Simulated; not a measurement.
Values for one crystal, relaxed and computed with an electronic-structure code at the PBE level (PAW); other levels are named.

| Item | Result |
|---|---|
| Volume per atom | 20.55 Å³ |
| Electronic character | metallic (no gap) |
| Density of states at the Fermi level | 0.20 states/eV per atom (mean over ±0.08 eV) |
| Formation energy from the elements (no fitted shifts) | -0.79 eV/atom |
| Bulk modulus (Birch–Murnaghan fit) | 59.4 GPa |
| Pressure derivative B′ | 3.5 |
| Gap with spin–orbit coupling | none (metallic) |

Problem. Which compound is it?
(A) SnO, zinc blende
(B) SnC, CsCl type
(C) InAs, zinc blende
(D) Mg3SnO, anti-perovskite

Solution. A, SnO, zinc blende

Space group F-43m (zinc blende). The start of the workflow was typed in or built on a structure type; neither database checked (COD, Materials Project) lists it. It is not the phase usual at ambient conditions (space group No. 129). Symmetry was held in the PBE relaxation; its stability against distortions is not shown here. The volume moved by 23 % from the start of the relaxation. The references are the lowest solids computed at this level, not always the standard phases (solids in place of the gases). Scalar-relativistic: spin–orbit coupling is off unless named, which matters more the heavier the elements.

Potentials: the earlier of the program's two PAW sets.
